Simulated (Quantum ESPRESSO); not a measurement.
**Band energies of CdCl₂ monolayer**

```
CELL_PARAMETERS angstrom
      3.81565     0.00000     0.00000
     -1.90782     3.30445     0.00000
      0.00000     0.00000    15.90000
ATOMIC_POSITIONS crystal
  Cl 0.66667 0.33333 0.08990
  Cl 0.33333 0.66667 0.91010
  Cd 0.00000 0.00000 0.00000
```

PBEsol (pw.x of Quantum ESPRESSO, ONCV potentials, scalar-relativistic); path ΓMKΓ; energies in eV from the valence-band maximum.

```
k (1/Å)  point  band 13  band 14  band 15  band 16  band 17  band 18  band 19  band 20
-------  -----  -------  -------  -------  -------  -------  -------  -------  -------
0.00         Γ    -0.71    -0.61    -0.61     0.00     0.00     4.00     6.11     8.21
0.11              -0.71    -0.68    -0.64    -0.08    -0.01     4.09     6.23     8.24
0.32              -1.20    -0.82    -0.64    -0.49    -0.03     4.65     6.92     8.03
0.53              -1.87    -1.12    -1.06    -0.38    -0.06     5.05     7.07     8.58
0.74              -2.47    -1.39    -1.28    -0.24    -0.07     4.95     7.00     9.11
0.95         M    -2.73    -1.49    -1.32    -0.19    -0.07     4.84     6.97     9.22
1.17              -2.60    -1.72    -1.38    -0.25    -0.18     5.08     7.43     9.15
1.39              -2.26    -2.05    -1.68    -0.36    -0.25     5.40     8.28     8.67
1.50         K    -2.12    -2.12    -1.81    -0.31    -0.31     5.43     8.52     8.52
1.60              -2.18    -2.11    -1.70    -0.37    -0.25     5.41     8.42     8.55
1.80              -2.22    -1.93    -1.28    -0.45    -0.17     5.34     8.16     8.37
2.00              -1.86    -1.64    -0.91    -0.39    -0.22     5.24     7.83     8.07
2.20              -1.29    -1.25    -0.66    -0.35    -0.19     4.89     7.35     7.83
2.40              -0.86    -0.74    -0.65    -0.22    -0.04     4.31     6.50     8.22
2.60         Γ    -0.71    -0.61    -0.61     0.00     0.00     4.00     6.11     8.21
```

The PBEsol gap is direct, 4.00 eV at Γ. The valence-band maximum lies 7.92 eV below the vacuum level.

Spin-orbit splittings are left out.

Geometry relaxed with PBEsol.

This is a model layer cut from the bulk structure; whether it is stable on its own was not checked.
